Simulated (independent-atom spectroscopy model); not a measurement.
Simulated characterisation of Sc₂Si₂O₇

Density 3.299 g/cm³ (from a cell in the Crystallography Open Database); formula mass 258 g/mol; mass fractions Sc 34.8 %, Si 21.8 %, O 43.4 %.

**X-ray optical constants.** Computed refractive index n = 1 − δ + iβ (Henke tables, independent atoms, no near-edge structure). The attenuation length counts photoabsorption alone, and no critical angle is given where β exceeds 0.3 δ.

```
hν (eV)          δ          β  attenuation length (μm)  critical angle (°)
  91.84  3.612e-02  1.603e-02                   0.0670                   –
    159  1.503e-02  7.810e-03                   0.0795                   –
    167  1.417e-02  7.258e-03                   0.0814                   –
    277  5.798e-03  1.614e-03                    0.221                6.17
   2720  9.037e-05  6.666e-06                     5.44               0.770
   2980  7.521e-05  4.746e-06                     6.98               0.703
 5414.7  2.282e-05  1.470e-06                     12.4               0.387
17479.3  2.202e-06  1.648e-08                      343               0.120
22162.9  1.367e-06  6.410e-09                      695              0.0947
```

The total electron density is 0.970 per Å³.

**Photoelectron survey.** Peak areas are calculated for a homogeneous solid (computed cross sections, dipole angular factors, TPP-2M paths, tabulated binding energies of the elements, no chemical shifts). The TPP-2M gap parameter is set to 0, which shortens the paths if the solid is an insulator. Listed are full shells bound by more than 14 eV, with kinetic energy above 150 eV and area above 1 % of the strongest (a doublet is listed only if both partners pass the cuts on binding and kinetic energy, and then whole if its stronger partner passes 1 %); Auger lines and the 2s levels of N, O and F are left out, and shallow levels are bands in real solids.

Conditions: photon energy 1486.7 eV, 60° between source and analyser.

| binding energy (eV) | assignment | relative intensity |
| --- | --- | --- |
| 28.3 | Sc 3p | 8.4 |
| 51.1 | Sc 3s | 5.5 |
| 99.2 | Si 2p3/2 | 6.6 |
| 99.8 | Si 2p1/2 | 3.4 |
| 149.7 | Si 2s | 12.2 |
| 398.7 | Sc 2p3/2 | 43.2 |
| 403.6 | Sc 2p1/2 | 22.2 |
| 498.0 | Sc 2s | 29.7 |
| 532.0 | O 1s | 100.0 |

**Core-loss edges.** Simulated for a thin specimen: atoms × partial cross section (first Born approximation, Dirac-Hartree-Slater continuum), single scattering, no white lines or giant resonances. Listed are K, p, d and f edges from 35 to 3200 eV; where a pair is split by more than 0.35 of the window only the lower edge is given, and overlap of windows is ignored.

Conditions: 200 keV beam, collection semi-angle 50 mrad, window 100 eV.

| edge (eV) | assignment | relative intensity | cross section (b) |
| --- | --- | --- | --- |
| 99 | Si L2,3 | 100.0 | 97800 |
| 399 | Sc L2,3 | 12.2 | 11900 |
| 532 | O K | 7.5 | 2100 |
| 1839 | Si K | 0.15 | 145 |

**X-ray fluorescence.** Simulated primary fluorescence of a thick homogeneous sample (Sherman equation, xraylib cascade cross sections); no secondary enhancement or detector response. Only a fixed set of main lines is modelled (Kα, Kβ; from Sc Lℓ, Lη, Lα, Lβ1-4,6,15, Lγ1-3; from Gd Mα and Mβ, which are rough), and Siegbahn partners within 80 eV are merged at their weighted mean. Lines under 1 keV or 0.3 % are left out.

Conditions: 17.479 keV photons, incidence 60°, take-off 40° from the surface.

```tsv
energy (keV)	assignment	relative intensity	depth (μm)
1.740	Si Kα1,2	1.0	2.0
4.089	Sc Kα1,2	100.0	11
4.460	Sc Kβ1,3	16.2	14
```

The depth is the 1/e sampling depth of each line in this geometry.
